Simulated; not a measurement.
Ni (fcc (Cu type), Fm-3m) at seven volumes, DFT-PBEsol with PAW potentials, scaled uniformly. One row is withheld.

```
V (Å³/atom)  P (GPa)
-----------  -------
9.453          27.35
9.764          16.60
10.076          7.58
10.387          0.00
10.699             ?
11.011        -11.68
11.322        -16.14
```

Question: Fit the shown pressures and predict the withheld one.

Answer: P = (3/2)B₀(x^(7/2) − x^(5/2))[1 + (3/4)(B′ − 4)(x − 1)] with x = (V₀/V)^(2/3). Least squares on the six rows gives V₀ = 10.388 Å³/atom, B₀ = 231 GPa, B′ = 4.84. At V = 10.699, x = 0.9805 and P = -6.35 GPa. The run itself gave -6.35 GPa.

The PBEsol relaxation kept the symmetry of its start. Spin order of the final state: ferromagnetic, chosen from 3 collinear starts compared on coarse meshes (ties went to the first, and starts can fall back to one state), not a proven ground state. Textbook magnetic order: ferromagnetic.

Potentials: the earlier of the program's two PAW sets. The files were generated under PBE; for other functionals the program regenerates the frozen cores, and for LDA and PBEsol the local potential too.
